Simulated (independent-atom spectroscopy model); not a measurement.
**X-ray reflectivity of MgF₂ / Si**

Simulated: specular X-ray reflectivity by Parratt recursion with Névot-Croce roughness and Henke factors; no beam divergence or background; θ is the grazing angle of incidence, not 2θ. Photon energy 10000 eV; layers from the top.

```
layer  density (g/cm³)  thickness (nm)  roughness of its top (nm)
 MgF₂             2.82            11.3                       0.56
   Si             2.33       substrate                       0.65
```

(θ (°), log₁₀ R): (0.100, 0.00), (0.150, -0.01), (0.200, -0.53), (0.250, -1.16), (0.300, -1.76), (0.350, -2.27), (0.400, -2.51), (0.450, -2.62), (0.500, -2.77), (0.550, -3.01), (0.600, -3.31), (0.650, -3.57), (0.700, -3.67), (0.750, -3.71), (0.800, -3.81), (0.850, -3.98), (0.900, -4.23), (0.950, -4.44), (1.000, -4.53), (1.050, -4.56), (1.100, -4.63), (1.150, -4.77), (1.200, -4.98), (1.250, -5.19), (1.300, -5.30), (1.350, -5.33), (1.400, -5.39), (1.450, -5.51), (1.500, -5.70), (1.550, -5.90), (1.600, -6.03), (1.650, -6.09), (1.700, -6.15), (1.750, -6.26), (1.800, -6.43), (1.850, -6.62), (1.900, -6.77), (1.950, -6.85), (2.000, -6.92), (2.050, -7.03)

The reflectivity stays below one half from 0.2° on. Away from its ends the grid shows no minima deeper than 0.02 in log₁₀ R, and log₁₀ R is -7.0 at 2.05°.
